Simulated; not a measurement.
Input file for the program:

Input:
```yaml
crystal:
  lattice:
    - [-2.3349319668, 2.3349319668, 2.3349319668]
    - [2.3349319668, -2.3349319668, 2.3349319668]
    - [2.3349319668, 2.3349319668, -2.3349319668]
  atoms:
    - { symbol: Sr, position: [0.0, 0.0, 0.0] }
kpoints:
  mp_grid: { grid: [26, 26, 26] }
hamiltonian:
  xc: pbesol
  pseudopotentials: { paw: { folder: ./paw }, kind: paw }
scf:
  occupations: { method: fermi_dirac, width: 0.1 }
elastic: { mode: relaxed_ion, stencil: two_point, amplitude: 0.005, f_tol: 0.0005 }
```

Output (shortened):

```
Pseudopotential: Sr, paw, valence charge 10
Functional definition: PBEsol
Crystal: 1 atoms, lattice volume = 50.919 Å³
Basis set: ecut = 420 eV, 959 PW (Γ), exchange–correlation on 60×60×60 points (8 copies of the dense FFT grid, shifted against one another)
Bands: 9, of which v1, the nominal top of the filled ones, is band 5 counted from 1 (4 counted from 0)
Symmetry: 48 space group operations
Space group: Im-3m (ITA 229), of the structure as read, at distance tolerance 3.7e-5 Å
k-points: 511 of 17576
SCF iter   1: F=—  HF=-3492.243428 eV  |F-HF|=—  |Δ(HF+E_count)|=         —  Δρ=4.64e-3  dr2=1.01e-2  ethr=3.10e-3  ⟨swp⟩=7.7  Hψ=42935  notcnv=0
preconditioner: auto → Kerker (q_TF=auto, 2.080 Å⁻¹)
SCF iter   2: F=—  HF=-3492.246696 eV  |F-HF|=—  |Δ(HF+E_count)|=   3.27e-3  Δρ=3.01e-3  dr2=4.76e-3  ethr=1.01e-4  ⟨swp⟩=1.4  Hψ=9092  notcnv=0
SCF iter   3: F=—  HF=-3492.248559 eV  |F-HF|=—  |Δ(HF+E_count)|=   1.86e-3  Δρ=6.08e-4  dr2=1.88e-4  ethr=4.76e-5  ⟨swp⟩=2.0  Hψ=6666  notcnv=0
SCF iter   4: F=—  HF=-3492.248537 eV  |F-HF|=—  |Δ(HF+E_count)|=   2.22e-5  Δρ=9.95e-5  dr2=5.21e-6  ethr=1.88e-6  ⟨swp⟩=1.1  Hψ=4714  notcnv=0
SCF iter   5: F=—  HF=-3492.248540 eV  |F-HF|=—  |Δ(HF+E_count)|=   3.68e-6  Δρ=2.76e-5  dr2=4.34e-7  ethr=5.21e-8  ⟨swp⟩=2.2  Hψ=7334  notcnv=0
SCF iter   6: F=—  HF=-3492.248540 eV  |F-HF|=—  |Δ(HF+E_count)|=   3.85e-7  Δρ=8.86e-6  dr2=2.74e-8  ethr=4.34e-9  ⟨swp⟩=3.0  Hψ=7160  notcnv=0
SCF iter   7: F=—  HF=-3492.248540 eV  |F-HF|=—  |Δ(HF+E_count)|=   3.17e-9  Δρ=9.66e-7  dr2=4.85e-10  ethr=2.74e-10  ⟨swp⟩=2.1  Hψ=5550  notcnv=0
SCF iter   8: F=—  HF=-3492.248540 eV  |F-HF|=—  |Δ(HF+E_count)|=  4.21e-10  Δρ=1.79e-7  dr2=1.16e-11  ethr=4.85e-12  ⟨swp⟩=2.1  Hψ=7307  notcnv=0
SCF iter  10: F=-3492.248540 eV  HF=-3492.248540 eV  |F-HF|=1.36e-12  |Δ(HF+E_count)|=    0.00e0  Δρ=2.26e-9  dr2=1.25e-15  ethr=1.00e-12  ⟨swp⟩=5.2  Hψ=16894  notcnv=0
SCF 1 converged in 10 iterations: F = -3492.248540 eV  dr2 = 1.25e-15
Crystal: 1 atoms, lattice volume = 50.665 Å³
Symmetry: 16 space group operations
k-points: 1330 of 17576
iter 1 solved again at ethr=7.59e-7 eV; its pass at ethr=3.10e-3 eV (dr2=7.59e-5 eV) is discarded
SCF iter   1: F=—  HF=-3492.248321 eV  |F-HF|=—  |Δ(HF+E_count)|=         —  Δρ=8.56e-5  dr2=5.17e-6  ethr=7.59e-7  ⟨swp⟩=3.0  Hψ=115173  notcnv=0
preconditioner: auto → Kerker (q_TF=auto, 2.082 Å⁻¹)
SCF iter   2: F=—  HF=-3492.248320 eV  |F-HF|=—  |Δ(HF+E_count)|=   1.02e-6  Δρ=5.59e-5  dr2=2.55e-6  ethr=5.17e-8  ⟨swp⟩=1.1  Hψ=12117  notcnv=0
SCF iter   3: F=—  HF=-3492.248322 eV  |F-HF|=—  |Δ(HF+E_count)|=   1.69e-6  Δρ=8.75e-6  dr2=5.06e-8  ethr=2.55e-8  ⟨swp⟩=1.0  Hψ=12041  notcnv=0
SCF iter   4: F=—  HF=-3492.248321 eV  |F-HF|=—  |Δ(HF+E_count)|=   8.06e-7  Δρ=1.56e-6  dr2=9.03e-10  ethr=5.06e-10  ⟨swp⟩=2.6  Hψ=20212  notcnv=0
SCF iter   5: F=—  HF=-3492.248321 eV  |F-HF|=—  |Δ(HF+E_count)|=  3.51e-10  Δρ=3.78e-7  dr2=5.83e-11  ethr=9.03e-12  ⟨swp⟩=2.1  Hψ=17803  notcnv=0
SCF iter   6: F=—  HF=-3492.248321 eV  |F-HF|=—  |Δ(HF+E_count)|=  4.68e-11  Δρ=7.82e-8  dr2=2.85e-12  ethr=5.83e-13 (applied; sched 1.00e-12)  ⟨swp⟩=2.9  Hψ=18516  notcnv=0
SCF iter   7: F=-3492.248321 eV  HF=-3492.248321 eV  |F-HF|=1.36e-12  |Δ(HF+E_count)|=    0.00e0  Δρ=8.73e-9  dr2=3.61e-14  ethr=1.00e-12  ⟨swp⟩=4.0  Hψ=51725  notcnv=0
SCF 2 converged in 7 iterations: F = -3492.248321 eV  dr2 = 3.61e-14
Crystal: 1 atoms, lattice volume = 51.174 Å³
iter 1 solved again at ethr=3.63e-11 eV; its pass at ethr=3.10e-3 eV (dr2=3.63e-9 eV) is discarded
SCF iter   1: F=—  HF=-3492.248643 eV  |F-HF|=—  |Δ(HF+E_count)|=         —  Δρ=5.27e-6  dr2=2.15e-9  ethr=3.63e-11  ⟨swp⟩=4.0  Hψ=122074  notcnv=0
preconditioner: auto → Kerker (q_TF=auto, 2.078 Å⁻¹)
SCF iter   2: F=—  HF=-3492.248644 eV  |F-HF|=—  |Δ(HF+E_count)|=   9.67e-8  Δρ=2.76e-6  dr2=8.77e-10  ethr=2.15e-11  ⟨swp⟩=1.0  Hψ=11970  notcnv=0
SCF iter   3: F=—  HF=-3492.248644 eV  |F-HF|=—  |Δ(HF+E_count)|=   2.34e-8  Δρ=3.92e-7  dr2=2.24e-11  ethr=8.77e-12  ⟨swp⟩=2.5  Hψ=17300  notcnv=0
SCF iter   4: F=—  HF=-3492.248644 eV  |F-HF|=—  |Δ(HF+E_count)|=  4.50e-10  Δρ=4.03e-8  dr2=5.69e-13  ethr=2.24e-13 (applied; sched 1.00e-12)  ⟨swp⟩=2.0  Hψ=16374  notcnv=0
SCF iter   5: F=-3492.248644 eV  HF=-3492.248644 eV  |F-HF|=4.55e-13  |Δ(HF+E_count)|=  1.36e-12  Δρ=8.53e-9  dr2=3.78e-14  ethr=1.00e-12  ⟨swp⟩=5.0  Hψ=44754  notcnv=0
SCF 3 converged in 5 iterations: F = -3492.248644 eV  dr2 = 3.78e-14
Crystal: 1 atoms, lattice volume = 50.919 Å³
Symmetry: 8 space group operations
k-points: 2471 of 17576
iter 1 solved again at ethr=4.52e-7 eV; its pass at ethr=3.10e-3 eV (dr2=4.52e-5 eV) is discarded
SCF iter   1: F=—  HF=-3492.248481 eV  |F-HF|=—  |Δ(HF+E_count)|=         —  Δρ=4.98e-5  dr2=8.67e-7  ethr=4.52e-7  ⟨swp⟩=3.1  Hψ=211582  notcnv=0
preconditioner: auto → Kerker (q_TF=auto, 2.080 Å⁻¹)
SCF iter   2: F=—  HF=-3492.248482 eV  |F-HF|=—  |Δ(HF+E_count)|=   4.59e-7  Δρ=3.25e-5  dr2=4.02e-7  ethr=8.67e-9  ⟨swp⟩=2.4  Hψ=33252  notcnv=0
SCF iter   3: F=—  HF=-3492.248482 eV  |F-HF|=—  |Δ(HF+E_count)|=   2.85e-7  Δρ=4.60e-6  dr2=1.58e-8  ethr=4.02e-9  ⟨swp⟩=2.4  Hψ=28538  notcnv=0
SCF iter   4: F=—  HF=-3492.248482 eV  |F-HF|=—  |Δ(HF+E_count)|=   2.74e-9  Δρ=1.59e-6  dr2=1.18e-9  ethr=1.58e-10  ⟨swp⟩=1.4  Hψ=25203  notcnv=0
SCF iter   5: F=—  HF=-3492.248482 eV  |F-HF|=—  |Δ(HF+E_count)|=  1.13e-10  Δρ=6.62e-7  dr2=7.82e-11  ethr=1.18e-11  ⟨swp⟩=1.5  Hψ=25992  notcnv=0
SCF iter   6: F=—  HF=-3492.248482 eV  |F-HF|=—  |Δ(HF+E_count)|=  2.73e-11  Δρ=5.80e-8  dr2=9.91e-13  ethr=7.82e-13 (applied; sched 1.00e-12)  ⟨swp⟩=2.6  Hψ=38409  notcnv=0
SCF iter   7: F=-3492.248482 eV  HF=-3492.248482 eV  |F-HF|=0.00e0  |Δ(HF+E_count)|=  9.09e-13  Δρ=6.03e-9  dr2=1.53e-14  ethr=1.00e-12  ⟨swp⟩=5.1  Hψ=82675  notcnv=0
SCF 4 converged in 7 iterations: F = -3492.248482 eV  dr2 = 1.53e-14
Crystal: 1 atoms, lattice volume = 50.919 Å³
iter 1 solved again at ethr=3.08e-11 eV; its pass at ethr=3.10e-3 eV (dr2=3.08e-9 eV) is discarded
SCF iter   1: F=—  HF=-3492.248482 eV  |F-HF|=—  |Δ(HF+E_count)|=         —  Δρ=3.38e-6  dr2=3.11e-9  ethr=3.08e-11  ⟨swp⟩=3.3  Hψ=216789  notcnv=0
preconditioner: auto → Kerker (q_TF=auto, 2.080 Å⁻¹)
SCF iter   2: F=—  HF=-3492.248482 eV  |F-HF|=—  |Δ(HF+E_count)|=   1.32e-7  Δρ=1.87e-6  dr2=1.45e-9  ethr=3.08e-11  ⟨swp⟩=1.0  Hψ=22239  notcnv=0
SCF iter   3: F=—  HF=-3492.248482 eV  |F-HF|=—  |Δ(HF+E_count)|=   8.43e-9  Δρ=4.10e-7  dr2=2.23e-11  ethr=1.45e-11  ⟨swp⟩=1.5  Hψ=23525  notcnv=0
SCF iter   4: F=—  HF=-3492.248482 eV  |F-HF|=—  |Δ(HF+E_count)|=  5.63e-10  Δρ=4.57e-8  dr2=7.16e-13  ethr=2.23e-13 (applied; sched 1.00e-12)  ⟨swp⟩=2.4  Hψ=35594  notcnv=0
SCF iter   5: F=-3492.248482 eV  HF=-3492.248482 eV  |F-HF|=9.09e-13  |Δ(HF+E_count)|=    0.00e0  Δρ=8.10e-9  dr2=2.13e-14  ethr=1.00e-12  ⟨swp⟩=5.0  Hψ=82669  notcnv=0
SCF 5 converged in 5 iterations: F = -3492.248482 eV  dr2 = 2.13e-14
SCF converged after 10 iterations
Free energy (F): -3492.248540 eV
Harris-Foulkes:  -3492.248540 eV  (|F-HF|=1.36e-12)
Internal energy: -3492.208425 eV  (E = F + TS)
E sigma→0 (E₀):  -3492.228482 eV
Entropy (-TS):   -0.040115 eV (-40.115 meV/atom)
Fermi energy:    5.526337 eV
--- Per-component energies (eV) ---
  E_band       = -129.815280
  E_kinetic    = 229.730535
  E_local      = -769.703626  (includes V_loc(G=0)·N_el)
  E_nonlocal   = 235.251325
  E_hartree    = 185.408313
  E_xc         = -171.752388
  E_vxc        = -152.720854  (∫ρ·V_xc dr)
  E_paw        = -2640.193422  (= ΣΔE_a)
  E_vpaw       = -43.189269  (= ΣTr[D̂ρ^β])
  E_aug_tail   = -0.000015  (compensation charges beyond the density's cutoff)
  E_ewald      = -561.083494
  E_core_change = 0.134348  (= ΣΔE_core)
  E_smearing   = -0.040115  (= −TS)
  E_closure    = 0.000000  (closes the sum)
  Σ components = -3492.248540   (vs F -3492.248540, Δ=0.00e0)
  [band-id]    e_kinetic+e_local+e_nonlocal+2·e_hartree+e_vxc+e_vpaw+e_augmentation_tail = -129.815279   (vs E_band -129.815280, Δ=6.47e-7)
--- Forces (eV/Å), atoms counted from 1 ---
  atom   1  Sr     0.00000000     0.00000000     0.00000000
  max |Σ_I F_I| component: 0.0 eV/Å
--- Stress (GPa, compression-positive) ---
        0.101037       0.000000       0.000000
        0.000000       0.101037       0.000000
        0.000000       0.000000       0.101037
  P = ⅓ Tr σ = 0.1010 GPa (1.010 kbar)
--- Band table (eV; the first three rows and the last of 511) ---
  k-point 0: bands = ["-30.8137", "-12.6952", "-12.6952", "-12.6952", "1.7833", "8.0096", "8.0096", "8.0096", "9.4467"]
  k-point 1: bands = ["-30.8134", "-12.6992", "-12.6965", "-12.6952", "1.8107", "7.9837", "7.9947", "8.0362", "9.4013"]
  k-point 2: bands = ["-30.8124", "-12.7109", "-12.7002", "-12.6952", "1.8924", "7.9099", "7.9422", "8.1160", "9.2921"]
  k-point 510: bands = ["-30.7747", "-12.8819", "-12.8819", "-12.8819", "5.3193", "5.3193", "9.4422", "9.4422", "9.4422"]
--- Elastic constants: 2 strain directions × 2 members + reference (group order 48) ---
  dense FFT box of the reference and of every strained cell: 30×30×30
  strains applied: 11, 23; error gains: componentwise 1.00 (the most a stress slope's error grows in a printed constant), spectral 1.73 (1 for all six strains …
  C = ∂σ_k/∂η_j (tension-positive GPa; Voigt order 11 22 33 23 13 12):
        14.553     11.332     11.332      0.000      0.000      0.000
        11.332     14.553     11.332      0.000      0.000      0.000
        11.332     11.332     14.553      0.000      0.000      0.000
         0.000      0.000      0.000     14.572      0.000      0.000
         0.000      0.000      0.000      0.000     14.572      0.000
         0.000      0.000      0.000      0.000      0.000     14.572
  reference stress σ⁰ (GPa):     -0.101     -0.101     -0.101      0.000      0.000      0.000
  C* (energy form; C + prestress term) asymmetry max|C*_kj − C*_jk| = 3.553e-15 GPa — a small one proves nothing (zero by symmetry where the batch's group is …
  moduli (Voigt/Reuss/Hill, GPa): K = 12.41/12.41/12.41   G = 9.39/3.45/6.42   E = 16.43   ν = 0.279
  mechanically stable: yes (min eigenvalue of sym C = 3.22 GPa)
  where every solve meets its electron count the energy-path curvature estimates C_jj along a normal strain and C_jj − ¼(σ⁰_aa + σ⁰_bb) along a shear (ab), of …
  strain η (Voigt 11):  stress-route row diagonal C_11 = 14.55 GPa, energy-path curvature d²(F+E_count+ΔE)/dδ²/Ω₀ = 14.55 GPa
         δ    σ_11 (GPa)             F (eV)   n_scf  n_hpsi   n_pw
    -5.000e-3      -0.1755       -3492.2483207       7  266217   1008   relax 0 steps, max|allowed force component| 0.00e0 eV/Å
     5.000e-3      -0.0299       -3492.2486436       5  231098   1024   relax 0 steps, max|allowed force component| 0.00e0 eV/Å
  strain η (Voigt 23):  stress-route row diagonal C_44 = 14.57 GPa, energy-path curvature d²(F+E_count+ΔE)/dδ²/Ω₀ = 14.62 GPa
         δ    σ_23 (GPa)             F (eV)   n_scf  n_hpsi   n_pw
    -5.000e-3      -0.0729       -3492.2484818       7  480247   1014   relax 0 steps, max|allowed force component| 0.00e0 eV/Å
     5.000e-3       0.0729       -3492.2484818       5  415402   1014   relax 0 steps, max|allowed force component| 0.00e0 eV/Å
```

Cost: roughly 6 core-minutes on shared cores.

This is a known high-temperature phase of the composition, computed here at zero pressure and temperature. The cell was relaxed with PBEsol under the symmetry of its start; its stability against distortions is not shown here. As this level gives no gap, shear constants depend on the k-mesh and smearing (Fermi–Dirac, 0.1 eV here). Scalar-relativistic: spin–orbit coupling is off unless named, which matters more the heavier the elements.

Potentials: the earlier of the program's two PAW sets. The files were generated under PBE; for other functionals the program regenerates the frozen cores, and for LDA and PBEsol the local potential too.

The program is a plane-wave DFT code.
